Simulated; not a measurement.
Data:

Ca3PN:
```cif
data_Ca3NP
_chemical_formula_sum 'Ca3 P1 N1'
_space_group_name_H-M_alt 'P 1'
_space_group_IT_number 1
_cell_length_a 4.71884
_cell_length_b 4.71884
_cell_length_c 4.71884
_cell_angle_alpha 90.000
_cell_angle_beta 90.000
_cell_angle_gamma 90.000
loop_
_space_group_symop_operation_xyz
  'x, y, z'
loop_
_atom_site_label
_atom_site_type_symbol
_atom_site_fract_x
_atom_site_fract_y
_atom_site_fract_z
_atom_site_occupancy
Ca1 Ca 0.50000 0.00000 0.50000 1
Ca2 Ca 0.00000 0.50000 0.50000 1
Ca3 Ca 0.50000 0.50000 0.00000 1
P1 P 0.00000 0.00000 0.00000 1
N1 N 0.50000 0.50000 0.50000 1
```

This is the PBE-relaxed structure.

Q: All from PBE (plane waves, PAW), unless another level is named. Give the band gap.

A: 0.82 eV (direct).

Q: And the formation energy from the elements (no fitted shifts)?

A: -1027 meV/atom.

Q: Give the valence-band maximum.

A: at Γ.

Space group Pm-3m (anti-perovskite). The first step of the workflow began from a Materials Project structure, measured or hypothetical; the Crystallography Open Database files this formula in space group No. 221, but the cells were not matched. Whether it is the stable phase at ambient conditions was not checked. The cell was relaxed with PBE under the symmetry of its start; its stability against distortions is not shown here. The references are the lowest solids computed at this level, not always the standard phases (solids in place of the gases).

Potentials: the later of the program's two PAW sets.
